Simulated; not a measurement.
The relaxed structure here is a generated cell of Pt: the first start was made by placing the elements on the sites of a structure type, and the end was not matched to a known phase here, so it may be hypothetical. Known forms of Pt include space group No. 225.

The end point of a relaxation of Pt. Level of theory: r2SCAN (plane waves to 500 eV, PAW, scalar-relativistic).

```
CELL_PARAMETERS angstrom
      1.33477    -2.31194     0.00000
      1.33477     2.31194     0.00000
     -0.00346     0.00000     2.66974
ATOMIC_POSITIONS crystal
  Pt 0.00000 0.00000 0.50000
```

Q: Find the space group and the Wyckoff positions (tolerance 0.01 Å).

A: Space group P6/mmm (No. 191); a = b = c = 2.670 Å, α = β = 90.00°, γ = 120.00°

```tsv
atom	site	symmetry	x	y	z
Pt	1b	6/mmm	0.0000	0.0000	0.5000
```

This is the AFLOW prototype A_hP1_191_a (A_f, as in Sn).

Q: Give the shortest distances between elements (the closest pairs, up to four, under 3.6 Å).

A: Pt–Pt 2.67 Å.

- Volume per atom = 16.48 Å³
- Band gap = no gap (metallic)
- Density of states at the Fermi level = about 1.2 states/eV/atom (0.05 eV Fermi–Dirac broadening, 20×20×17 k-mesh)

The calculation was run without spin polarisation, so it doesn't test for magnetism.

It was reached from a disturbed copy of a I4₁/amd (No. 141) cell (AFLOW prototype A_tI4_141_a (A5, as in Sn)), against which it lies -0.18 eV/atom.
